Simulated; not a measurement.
Here is the system:

HgBr:
```yaml
crystal:
  lattice:
    - [-2.48030, 2.48030, 5.65598]
    - [2.48030, -2.48030, 5.65598]
    - [2.48030, 2.48030, -5.65598]
  atoms:
    - { symbol: Hg, position: [0.88450, 0.88450, 0.00000] }
    - { symbol: Hg, position: [0.11550, 0.11550, 0.00000] }
    - { symbol: Br, position: [0.65790, 0.65790, 0.00000] }
    - { symbol: Br, position: [0.34210, 0.34210, 0.00000] }
```

This is the PBE-relaxed structure. x, y and z are the axes in which the lattice vectors are written.

Problem. All from the unnamed program at the PBE level (PAW), unless another level is named. Predict the smallest direct gap on the standard path.

Solution. 2.73 eV.

Problem. Predict the band gap.

Solution. 2.35 eV (indirect).

Problem. Predict the conduction-band minimum.

Solution. on the Γ–M line, 60 % of the way from Γ (2 equivalent valleys).

Problem. Predict the valence-band maximum.

Solution. off the standard path, at k = (-0.021, 0.417, 0.021).

Space group I4/mmm. The workflow started from a Materials Project entry (that database holds measured and hypothetical structures alike); the Crystallography Open Database files this formula in space group No. 139, but the cells were not matched. Its standing as an ambient phase is unchecked. Symmetry was held in the PBE relaxation; its stability against distortions is not shown here. The volume lies over 15 % above that of the usual cell of this phase: another minimum, or an error of the functional. A crystal of weakly bound molecules computed without a dispersion correction: the cell and the soft elastic constants depend strongly on that. Scalar-relativistic: spin–orbit coupling is off unless named, which matters more the heavier the elements.

Potentials: the later of the program's two PAW sets.
